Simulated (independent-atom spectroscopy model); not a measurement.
Data sheet for AlAs from an independent-atom model

Density 3.76 g/cm³ (nominal value); formula mass 102 g/mol; mass fractions Al 26.5 %, As 73.5 %.

**Photoelectron survey.** Peak areas are calculated for a homogeneous solid (computed cross sections, dipole angular factors, TPP-2M paths, tabulated binding energies of the elements, no chemical shifts). The TPP-2M gap parameter is 2.2 eV. Listed are full shells bound by more than 14 eV, with kinetic energy above 150 eV and area above 1 % of the strongest (a doublet is listed only if both partners pass the cuts on binding and kinetic energy, and then whole if its stronger partner passes 1 %); Auger lines and the 2s levels of N, O and F are left out, and shallow levels are bands in real solids.

Conditions: photon energy 1486.7 eV, 54.7° between source and analyser.

```
binding energy (eV)  assignment  relative intensity
               41.7       As 3d                71.1
               72.6       Al 2p                20.6
              117.8       Al 2s                28.5
              141.2    As 3p3/2               100.0
              146.2    As 3p1/2                51.8
              204.7       As 3s                47.9
```

**Photon attenuation.** Mixture-rule values, computed from tabulated elemental coefficients (Elam et al. 2002): photoabsorption, coherent and incoherent scattering.

```csv
hν (keV),μ/ρ (cm²/g),half-value layer (mm),photo (%),coherent (%),incoherent (%)
5,250.4,0.00736,98.9,1.1,0.0
8.048,67.87,0.0272,97.3,2.6,0.1
10,37.20,0.0496,96.0,3.8,0.2
12.9,110.0,0.0168,99.0,0.9,0.1
23.9,21.22,0.0869,97.3,2.1,0.6
26.2,16.50,0.112,96.9,2.4,0.7
40,5.121,0.360,93.5,4.0,2.5
100,0.4841,3.81,65.3,8.8,25.9
150,0.2293,8.04,40.5,8.8,50.6
200,0.1587,11.6,24.7,7.4,67.9
```

**Core-loss edges.** Simulated for a thin specimen: atoms × partial cross section (first Born approximation, Dirac-Hartree-Slater continuum), single scattering, no white lines or giant resonances. Listed are K, p, d and f edges from 35 to 3200 eV; where a pair is split by more than 0.35 of the window only the lower edge is given, and overlap of windows is ignored.

Conditions: 80 keV beam, collection semi-angle 50 mrad, window 100 eV.

```tsv
edge (eV)	assignment	relative intensity	cross section (b)
42	As M4,5	100.0	352000
72	Al L2,3	67.4	237000
141	As M2,3	6.9	24300
1324	As L3	0.25	881
1559	Al K	0.078	274
```

**Electron mean free paths.** Computed with TPP-2M (inelastic) and free-atom Dirac partial waves (elastic, transport); the effective attenuation length for overlayers is L = λ(1 − 0.738 ω) with albedo ω = λ/(λ + λ_tr). The TPP-2M gap parameter is 2.2 eV. Both formulas are extrapolated above 2 keV.

TPP-2M valence count per formula unit: 8; free-electron plasmon energy 15.6 eV.

```
energy (eV)  inelastic λ (nm)  elastic (nm)  transport (nm)  albedo  attenuation length (nm)
        700              1.78          1.16            5.86   0.233                     1.47
       1200              2.69          1.62            11.7   0.186                     2.32
       2000              4.03          2.25            23.8   0.145                     3.60
       3000              5.61          2.96            43.3   0.115                     5.13
       4420              7.73          3.89            78.4   0.090                     7.21
       5000              8.56          4.25            94.7   0.083                     8.04
       6890              11.2          5.39             158   0.066                     10.7
       8000              12.7          6.03             201   0.060                     12.2
```
